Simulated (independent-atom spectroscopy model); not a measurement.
## X-ray reflectivity of Si / NbN / CuO / MgO

Simulated: specular X-ray reflectivity by Parratt recursion with Névot-Croce roughness and Henke factors; no beam divergence or background; θ is the grazing angle of incidence, not 2θ. Photon energy 8047.8 eV; layers from the top.

```
layer  density (g/cm³)  thickness (nm)  roughness of its top (nm)
   Si              2.1            52.1                        0.9
  NbN             7.77            7.96                       0.35
  CuO             5.72            7.09                       0.12
  MgO             3.58       substrate                        0.4
```

| θ (°) | log₁₀ R |
| --- | --- |
| 0.06 | -0.01 |
| 0.07 | -0.01 |
| 0.08 | -0.01 |
| 0.09 | -0.01 |
| 0.1 | -0.01 |
| 0.11 | -0.01 |
| 0.12 | -0.01 |
| 0.13 | -0.02 |
| 0.14 | -0.02 |
| 0.15 | -0.02 |
| 0.16 | -0.02 |
| 0.17 | -0.03 |
| 0.18 | -0.03 |
| 0.19 | -0.04 |
| 0.2 | -0.06 |
| 0.21 | -0.10 |
| 0.22 | -0.37 |
| 0.23 | -0.41 |
| 0.24 | -0.16 |
| 0.25 | -0.23 |
| 0.26 | -0.45 |
| 0.27 | -0.29 |
| 0.28 | -0.18 |
| 0.29 | -0.18 |
| 0.3 | -0.25 |
| 0.31 | -0.35 |
| 0.32 | -0.34 |
| 0.33 | -0.27 |
| 0.34 | -0.26 |
| 0.35 | -0.31 |
| 0.36 | -0.43 |
| 0.37 | -0.56 |
| 0.38 | -0.60 |
| 0.39 | -0.58 |
| 0.4 | -0.60 |
| 0.41 | -0.68 |
| 0.42 | -0.85 |
| 0.43 | -1.07 |
| 0.44 | -1.23 |
| 0.45 | -1.22 |
| 0.46 | -1.15 |
| 0.47 | -1.12 |
| 0.48 | -1.17 |
| 0.49 | -1.28 |
| 0.5 | -1.46 |
| 0.51 | -1.61 |
| 0.52 | -1.61 |
| 0.53 | -1.50 |
| 0.54 | -1.44 |
| 0.55 | -1.45 |

The reflectivity stays below one half from 0.35° on. Away from its ends the grid shows 6 minima deeper than 0.02 in log₁₀ R, and log₁₀ R is -1.5 at 0.55°.
